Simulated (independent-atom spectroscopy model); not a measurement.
Model calculation of the refractive index n = 1 − δ + i β from Henke atomic scattering factors, independent atoms; the tables cover 30 eV to 30 keV.

The intended calculation: MnFe₄Si₃, density 6.539 g/cm³, photon energy 17479.3 eV.

Question: This was typed. What does the program do?

```yaml
formula: Mn3Fe4Si
density: 6.539   # g/cm3
photon_energy: 17479.3   # eV
```

Answer: It runs and returns δ = 4.174e-06, β = 1.205e-07. The atom counts were typed in reverse order, Mn₃Fe₄Si for MnFe₄Si₃. The sound input gives δ = 4.240e-06 and β = 1.060e-07.
